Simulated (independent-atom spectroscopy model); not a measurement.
## Angle-resolved photoemission from 2.8 nm AlN on GaAs

Model calculation of the angle-resolved photoelectron peak ratio of a uniform film on a substrate, with effective attenuation lengths from TPP-2M inelastic mean free paths (nominal band gaps) corrected for elastic scattering by the single-scattering albedo, Dirac-Hartree-Slater cross sections, magic-angle geometry in the dipole approximation. Angles are from the surface normal. Film AlN (3.13 g/cm³) on GaAs (5.32 g/cm³), photon energy 9251.7 eV, peaks Al 1s (film) and As 2s (substrate).

Attenuation lengths: 12.4 nm for the film peak in the film, 12.5 nm for the substrate peak in the film and 11.0 nm in the substrate.

The ratio is R = R∞·[1 − exp(−d/(L_f cos θ))]/exp(−d/(L_s cos θ)), with L_f and L_s the first two lengths and R∞ = 1.208 the ratio of the bulk signals, which holds the third.

```
emission angle (°)  film/substrate ratio
                 0                 0.305
                10                 0.310
                20                 0.327
                30                 0.359
                40                 0.413
                45                 0.453
                50                 0.506
                55                 0.580
```
